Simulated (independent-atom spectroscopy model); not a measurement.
YbB₁₂: X-ray fluorescence

Material: YbB₁₂, density 4.844 g/cm³ (from a cell in the Crystallography Open Database). Simulated primary fluorescence of a thick homogeneous sample (Sherman equation, xraylib cascade cross sections); no secondary enhancement or detector response. Only a fixed set of main lines is modelled (Kα, Kβ; from Sc Lℓ, Lη, Lα, Lβ1-4,6,15, Lγ1-3; from Gd Mα and Mβ, which are rough), and Siegbahn partners within 80 eV are merged at their weighted mean. Lines under 1 keV or 0.3 % are left out.

Input settings:

```yaml
task: "xrf"
elements: ["Yb", "B"]
counts: [1, 12]
density: 4.844   # g/cm^3
photon_energy: 8.048   # keV
incidence_angle: 90   # deg
take_off_angle: 30   # deg
```

Conditions: 8.048 keV photons, incidence 90°, take-off 30° from the surface.

```tsv
energy (keV)	assignment	relative intensity	depth (μm)
1.522	Yb Mα1,2	100.0	1.1
1.570	Yb Mβ	11.8	0.46
```

The depth is the 1/e sampling depth of each line in this geometry.

No peak is listed for B: its lines are not excited, lie outside the range or fall under the cut.
